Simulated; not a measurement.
Crystals of one structure type (wurtzite) and one family of elements, relaxed and computed with an electronic-structure code at the LDA level (PAW).

```json
[
 {"crystal": "BN", "V (Å³/atom)": "5.76", "gap (eV)": "4.93"},
 {"crystal": "GaN", "V (Å³/atom)": "11.05", "gap (eV)": "2.13"},
 {"crystal": "BAs", "V (Å³/atom)": "13.23", "gap (eV)": "?"},
 {"crystal": "AlP", "V (Å³/atom)": "20.05", "gap (eV)": "1.79"},
 {"crystal": "GaAs", "V (Å³/atom)": "21.97", "gap (eV)": "0.50"},
 {"crystal": "AlAs", "V (Å³/atom)": "22.29", "gap (eV)": "1.61"},
 {"crystal": "InP", "V (Å³/atom)": "24.71", "gap (eV)": "0.64"}
]
```

Fit a straight line to E_g against V and predict the withheld value.

Least squares on the 6 shown rows: E_g = -0.193 × V + (5.338), with a scatter of 0.64. For BAs this gives 2.78. The run itself gave 1.05, outside the scatter: the line misses something about this case.

Not the usual ambient phase: BN, wurtzite; BAs, wurtzite; AlP, wurtzite; GaAs, wurtzite; AlAs, wurtzite; InP, wurtzite. All cells were relaxed under the symmetry of their starts (and spin orders); stability against distortions was not tested throughout. Scalar-relativistic: spin–orbit coupling is off unless named, which matters more the heavier the elements.

Potentials: the later of the program's two PAW sets.
